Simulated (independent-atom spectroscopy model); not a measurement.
## Rb₂CoF₆: ion backscattering

Material: Rb₂CoF₆, density 3.772 g/cm³ (from a cell in the Crystallography Open Database). Simulated ion backscattering from a thin film (Rutherford cross sections with L'Ecuyer screening, mean atomic weights, no energy loss or resonances); ideal resolution, and atoms about as light as the ion give no peak.

Input settings:

```yaml
task: "rbs"
elements: ["Rb", "Co", "F"]
counts: [2, 1, 6]
density: 3.772   # g/cm^3
ion: "He"
ion_energy: 2.0   # MeV
scattering_angle: 170   # deg
```

Conditions: 2 MeV ⁴He ions, scattering angle 170°.

| energy (keV) | assignment | relative intensity | kinematic factor | cross section (b/sr) |
| --- | --- | --- | --- | --- |
| 856 | F | 16.4 | 0.4278 | 0.0974 |
| 1527 | Co | 26.6 | 0.7634 | 0.947 |
| 1660 | Rb | 100.0 | 0.8302 | 1.78 |

**Question.** How do the shares of the listed intensity compare with the atomic fractions?

**Answer.** Rb: 70.0 % of the intensity, 22.2 % of the atoms; Co: 18.6 % of the intensity, 11.1 % of the atoms; F: 11.5 % of the intensity, 66.7 % of the atoms. The Rutherford cross section grows roughly as Z².
